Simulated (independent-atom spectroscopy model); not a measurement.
Simulated for a thin foil from relativistic binary-encounter-Bethe cross sections with tabulated yields, Coster-Kronig feeding and branching; no absorption or detector response. Only a fixed set of main lines is modelled (Kα, Kβ; from Sc Lℓ, Lη, Lα, Lβ1-4,6,15, Lγ1-3; from Gd Mα and Mβ, which are rough), and Siegbahn partners within 80 eV are merged at their weighted mean. Lines under 0.5 % are left out. Conditions: 100 keV beam, spectrum up to 20 keV.

Question: Every element of the compound shows at least one peak. Which elements are present, and in what ratio?

| energy (keV) | relative intensity |
| --- | --- |
| 0.811 | 3.4 |
| 0.831 | 0.81 |
| 0.929 | 55.3 |
| 0.949 | 14.2 |
| 1.022 | 2.8 |
| 2.307 | 100.0 |
| 2.464 | 6.2 |
| 2.996 | 47.7 |
| 3.147 | 27.8 |
| 3.313 | 52.2 |
| 3.590 | 6.0 |
| 8.041 | 45.9 |
| 8.905 | 6.1 |
| 11.118 | 1.1 |
| 12.809 | 1.9 |
| 12.968 | 17.0 |
| 15.619 | 3.9 |
| 15.641 | 0.79 |
| 16.202 | 5.8 |
| 16.426 | 0.72 |
| 18.980 | 1.3 |

In this model the signal per atom, relative to the largest, is 0.580 for the peak at 0.929, 0.524 for the peak at 2.307, 1.00 for the peak at 2.996, 0.547 for the peak at 3.313.

Answer: K₂ThCu₂S₄. Assignments: 0.811 Cu Lℓ, 0.831 Cu Lη, 0.929 Cu Lα1,2, 0.949 Cu Lβ1, 1.022 Cu Lβ3,4, 2.307 S Kα1,2, 2.464 S Kβ1,3, 2.996 Th Mα1,2, 3.147 Th Mβ, 3.313 K Kα1,2, 3.590 K Kβ1,3, 8.041 Cu Kα1,2, 8.905 Cu Kβ1,3, 11.118 Th Lℓ, 12.809 Th Lα2, 12.968 Th Lα1, 15.619 Th Lβ2,15, 15.641 Th Lβ4, 16.202 Th Lβ1, 16.426 Th Lβ3, 18.980 Th Lγ1. Intensity over signal per atom gives Cu 55.3/0.580 ≈ 95, S 100.0/0.524 ≈ 190, Th 47.7/1.00 ≈ 48, K 52.2/0.547 ≈ 95, in the ratio 2 : 4 : 1 : 2.
